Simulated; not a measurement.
Is this CaTiSb₂ stable against decomposition?

These are results of DFT PBE, scalar-relativistic, plane waves, PAW, not measurements. Settings: cutoff 420 eV, Γ-centred meshes spaced at most about 0.3 Å⁻¹, and about 0.25 Å⁻¹ or finer for metals (2π included), Gaussian smearing. No spin polarisation.

Formation energies are uncorrected and refer to the elements' standard structures at the same level.

Temperature and zero-point effects are left out. Spin–orbit coupling, which can matter for Sb, is left out.

The competitors are the elements and 9 reference phases of this chemical system (from databases or known types, among them Ca11Sb10, Ca2Sb, Ca5Sb3, CaSb2, Ti2Sb, Ti3Sb, Ti5Sb3, TiSb), relaxed at the same level; other known phases may be missing.

The candidate was reached from: Ce2SbTe type (P4/mmm).

```cif
data_structure
_symmetry_space_group_name_H-M 'P 1'
_symmetry_Int_Tables_number 1
_cell_length_a 4.2148
_cell_length_b 4.2148
_cell_length_c 5.8815
_cell_angle_alpha 90.000
_cell_angle_beta 90.000
_cell_angle_gamma 90.000
_cell_volume 104.48
loop_
_atom_site_label
_atom_site_type_symbol
_atom_site_fract_x
_atom_site_fract_y
_atom_site_fract_z
_atom_site_occupancy
Ca1 Ca 0.50000 0.50000 0.00000 1
Ti1 Ti 0.00000 0.00000 0.50000 1
Sb1 Sb 0.00000 0.00000 0.00000 1
Sb2 Sb 0.50000 0.50000 0.50000 1
```

Question: Where does it stand against these competitors?

Answer: Not stable. Its formation energy is -0.434 eV/atom. The lowest competing mixture at this composition is this:

```json
{"phase": "Ca11Sb10", "space group": "I4/mmm (No. 139)", "source": "Materials Project", "share of atoms": "0.4773", "ΔE_f (eV/atom)": "-0.955"}
{"phase": "TiSb", "space group": "P6_3/mmc (No. 194)", "source": "COD", "share of atoms": "0.4545", "ΔE_f (eV/atom)": "-0.469"}
{"phase": "TiSb2", "space group": "I4/mcm (No. 140)", "source": "COD", "share of atoms": "0.0682", "ΔE_f (eV/atom)": "-0.393"}
```

The mixture lies at -0.696 eV/atom, and the candidate lies 0.26 eV/atom above it. The candidate matches no cell in the subsets of the Crystallography Open Database and the Materials Project at hand. The margin is far too high for a likely synthesis.
